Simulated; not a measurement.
MoSe$_{2}$:
```cif
data_Mo2Se4
_chemical_formula_sum 'Mo2 Se4'
_space_group_name_H-M_alt 'P63/mmc'
_space_group_IT_number 194
_space_group_name_Hall '-P 6c 2c'
_cell_length_a 3.27708
_cell_length_b 3.27708
_cell_length_c 12.72582
_cell_angle_alpha 90.000
_cell_angle_beta 90.000
_cell_angle_gamma 120.000
loop_
_atom_site_label
_atom_site_type_symbol
_atom_site_symmetry_multiplicity
_atom_site_Wyckoff_symbol
_atom_site_fract_x
_atom_site_fract_y
_atom_site_fract_z
_atom_site_occupancy
Mo1 Mo 2 c 0.33333 0.66667 0.25000 1
Se1 Se 4 f 0.66667 0.33333 0.11847 1
```

Relaxed at zero pressure with PBE+D3(BJ) in a plane-wave PAW code.

### Question
The volume is raised by 6 % and shape and atoms relax at that volume. What pressure results, and how do the axes share the change?

### Answer
-1.9 GPa; a 0.7 %, b 0.7 %, c 4.4 %; the energy rises by 8 meV/atom.

### Question
The gap sampled on the k-mesh is 0.76 eV before. And after?

### Answer
0.99 eV.

### Question
Give the new structure.

### Answer

Space group P6₃/mmc (No. 194); a = 3.3015 Å, b = 3.3015 Å, c = 13.2902 Å, α = 90.00°, β = 90.00°, γ = 120.00°

| atom | site | symmetry | x | y | z |
|---|---|---|---|---|---|
| Mo | 2c | -6m2 | 0.3333 | 0.6667 | 0.2500 |
| Se | 4f | 3m. | 0.6667 | 0.3333 | 0.1242 |

The phase is kept; no other phase was compared at this pressure.

Space group P6_3/mmc. The PBE+D3(BJ) relaxation kept the symmetry of its start. No spin polarisation was allowed. Scalar-relativistic: spin–orbit coupling is off unless named, which matters more the heavier the elements.

Potentials: the earlier of the program's two PAW sets.
